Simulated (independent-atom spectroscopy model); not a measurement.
# Angle-resolved photoemission from 2.4 nm La₂O₃ on InP

Simulated: angle-resolved photoelectron peak ratio of a uniform film on a substrate, with effective attenuation lengths from TPP-2M inelastic mean free paths (nominal band gaps) corrected for elastic scattering by the single-scattering albedo, Dirac-Hartree-Slater cross sections, magic-angle geometry in the dipole approximation. Angles are from the surface normal. Film La₂O₃ (5.94 g/cm³) on InP (4.81 g/cm³), photon energy 1486.7 eV, peaks La 3d5/2 (film) and In 3d5/2 (substrate).

Attenuation lengths: 1.14 nm for the film peak in the film, 1.67 nm for the substrate peak in the film and 1.98 nm in the substrate.

The ratio is R = R∞·[1 − exp(−d/(L_f cos θ))]/exp(−d/(L_s cos θ)), with L_f and L_s the first two lengths and R∞ = 1.338 the ratio of the bulk signals, which holds the third.

| emission angle (°) | film/substrate ratio |
| --- | --- |
| 0 | 4.96 |
| 10 | 5.09 |
| 20 | 5.54 |
| 30 | 6.44 |
| 40 | 8.21 |
| 45 | 9.74 |
| 50 | 12.1 |
| 55 | 16.1 |
